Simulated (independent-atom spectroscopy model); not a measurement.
**X-ray reflectivity of BN / LiF / In / Al₂O₃**

Calculated: specular X-ray reflectivity by Parratt recursion with Névot-Croce roughness and Henke factors; no beam divergence or background; θ is the grazing angle of incidence, not 2θ. Photon energy 8047.8 eV; layers from the top.

| layer | density (g/cm³) | thickness (nm) | roughness of its top (nm) |
| --- | --- | --- | --- |
| BN | 1.87 | 33.7 | 0.46 |
| LiF | 2.4 | 43 | 0.93 |
| In | 6.82 | 8.8 | 0.77 |
| Al₂O₃ | 3.95 | substrate | 0.8 |

(θ (°), log₁₀ R): (0.060, 0.00), (0.070, 0.00), (0.080, 0.00), (0.090, 0.00), (0.100, 0.00), (0.110, 0.00), (0.120, 0.00), (0.130, 0.00), (0.140, 0.00), (0.150, 0.00), (0.160, 0.00), (0.170, 0.00), (0.180, 0.00), (0.190, -0.01), (0.200, -0.01), (0.210, -0.08), (0.220, -0.06), (0.230, -0.12), (0.240, -0.14), (0.250, -0.08), (0.260, -0.16), (0.270, -0.19), (0.280, -0.15), (0.290, -0.28), (0.300, -0.42), (0.310, -0.33), (0.320, -0.33), (0.330, -0.50), (0.340, -0.73), (0.350, -0.64), (0.360, -0.57), (0.370, -0.68), (0.380, -0.89), (0.390, -0.91), (0.400, -0.83), (0.410, -0.88), (0.420, -1.13), (0.430, -1.39), (0.440, -1.25), (0.450, -1.14), (0.460, -1.22), (0.470, -1.50), (0.480, -1.79), (0.490, -1.69), (0.500, -1.60), (0.510, -1.73), (0.520, -2.13), (0.530, -2.48), (0.540, -2.15), (0.550, -1.98), (0.560, -2.07), (0.570, -2.45), (0.580, -3.37), (0.590, -3.37), (0.600, -2.76), (0.610, -2.62), (0.620, -2.73), (0.630, -3.12), (0.640, -4.28), (0.650, -3.31)

The reflectivity stays below one half from 0.3° on. Away from its ends the grid shows 11 minima deeper than 0.02 in log₁₀ R, and log₁₀ R is -3.3 at 0.65°.
